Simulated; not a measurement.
An input:

Input:
```yaml
crystal:
  lattice:
    - [5.0654436335, 0.0, 0.0]
    - [-2.5327218167, 4.386802868, 0.0]
    - [0.0, 0.0, 3.0805610036]
  atoms:
    - { symbol: Mg, position: [0.0, 0.0, 0.0] }
    - { symbol: Mg, position: [0.3333333333, 0.6666666667, 0.5] }
    - { symbol: Mg, position: [0.6666666667, 0.3333333333, 0.5] }
kpoints:
  mp_grid: { grid: [9, 9, 13] }
hamiltonian:
  xc: r2scan
  pseudopotentials: { kind: paw }
scf:
  occupations: { method: gaussian, width: 0.1 }
relax:
  f_tol: 0.002
  max_steps: 60
  cell: { stress_tol: 0.008 }
output: { eigenvalues: true }
```

Task: How many symmetry operations and irreducible k-points will the run report?

Result: 24 operations, 84 of 1053 k-points.

Task: With a cutoff of 500 eV, how many plane waves at Γ?

Result: 1757.

It took very roughly 50 core-seconds on shared server cores.

Space group P6/mmm. The cell is a constructed one: a structure type filled with these elements; the Crystallography Open Database copy checked does not list it. It is not the phase usual at ambient conditions (space group No. 194). Symmetry was held in the r²SCAN relaxation; whether a distortion lowers the energy is not shown.

Potentials: the later of the program's two PAW sets.

The program is a plane-wave DFT code.
